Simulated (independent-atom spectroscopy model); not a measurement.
# Ion backscattering of Pr₃RuI₃

Material: Pr₃RuI₃, density 5.869 g/cm³ (from a DFT-relaxed cell). Simulated ion backscattering from a thin film (Rutherford cross sections with L'Ecuyer screening, mean atomic weights, no energy loss or resonances); ideal resolution, and atoms about as light as the ion give no peak.

Input settings:

```yaml
task: "rbs"
elements: ["Pr", "Ru", "I"]
counts: [3, 1, 3]
density: 5.869   # g/cm^3
ion: "He"
ion_energy: 2.0   # MeV
scattering_angle: 165   # deg
```

Conditions: 2 MeV ⁴He ions, scattering angle 165°.

| energy (keV) | assignment | relative intensity | kinematic factor | cross section (b/sr) |
| --- | --- | --- | --- | --- |
| 1711 | Ru | 18.6 | 0.8557 | 2.57 |
| 1767 | I | 80.8 | 0.8833 | 3.72 |
| 1789 | Pr | 100.0 | 0.8943 | 4.61 |
